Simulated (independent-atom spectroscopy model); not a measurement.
## Cs₂CrCl₄: X-ray fluorescence

Material: Cs₂CrCl₄, density 3.479 g/cm³ (from a DFT-relaxed cell). Calculated with the Sherman equation for a thick sample under monochromatic light: primary fluorescence only, ideal detector. Only a fixed set of main lines is modelled (Kα, Kβ; from Sc Lℓ, Lη, Lα, Lβ1-4,6,15, Lγ1-3; from Gd Mα and Mβ, which are rough), and Siegbahn partners within 80 eV are merged at their weighted mean. Lines under 1 keV or 0.3 % are left out.

Conditions: 40 keV photons, incidence 45°, take-off 45° from the surface.

```csv
energy (keV),assignment,relative intensity,depth (μm)
4.285,"Cs Lα1,2",0.56,5.0
4.620,Cs Lβ1,0.35,6.0
30.625,Cs Kα2,53.6,97
30.973,Cs Kα1,100.0,98
34.964,"Cs Kβ1,3",32.0,110
35.819,Cs Kβ2,6.8,110
```

The depth is the 1/e sampling depth of each line in this geometry.

No peak is listed for Cr, Cl: its lines are not excited, lie outside the range or fall under the cut.
